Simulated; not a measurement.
How far is this Mg3CdSe4 from the hull?

All numbers below come from DFT PBE, scalar-relativistic, plane waves, PAW. Settings: cutoff 420 eV, Γ-centred meshes spaced at most about 0.3 Å⁻¹, and about 0.25 Å⁻¹ or finer for metals (2π included), Gaussian smearing. No spin polarisation.

Formation energies are uncorrected and refer to the elements' standard structures at the same level.

Temperature and zero-point effects are left out. The reference form of Se is held partly by dispersion forces, which this level lacks.

The competitors are the elements and 15 reference phases of this chemical system (from databases or known types, among them CdSe, CdSe2, Mg15Cd, Mg2Cd, Mg3Cd, Mg5Cd, Mg5Se, Mg7Cd), relaxed at the same level; other known phases may be missing.

The candidate was reached from: Mg and Cd ordered on rock salt sites.

```xyz
8
Lattice="5.5805 0.0000 0.0000 0.0000 5.5805 0.0000 0.0000 0.0000 5.5805" Properties=species:S:1:pos:R:3 pbc="T T T"
Mg    2.7903    0.0000    0.0000
Mg    0.0000    0.0000    2.7903
Mg    0.0000    2.7903    0.0000
Cd    2.7903    2.7903    2.7903
Se    0.0000    2.7903    2.7903
Se    2.7903    2.7903    0.0000
Se    0.0000    0.0000    0.0000
Se    2.7903    0.0000    2.7903
```

The lowest competing mixture at this composition:

| phase | space group | source | share of atoms | ΔE_f (eV/atom) |
| --- | --- | --- | --- | --- |
| CdSe | F-43m (No. 216) | Materials Project | 0.2500 | -0.633 |
| MgSe | P6_3mc (No. 186) | Materials Project | 0.7500 | -1.261 |

Q: What are the hull's energy here, the candidate's formation energy and its margin?

A: The hull lies at -1.104 eV/atom, the weighted sum of the last column. The candidate has -1.037 eV/atom, which is 67 meV/atom above it. The candidate matches no cell in the subsets of the Crystallography Open Database and the Materials Project at hand. It is metastable at best. Checks: no imaginary mode at Γ (other wave vectors untested).
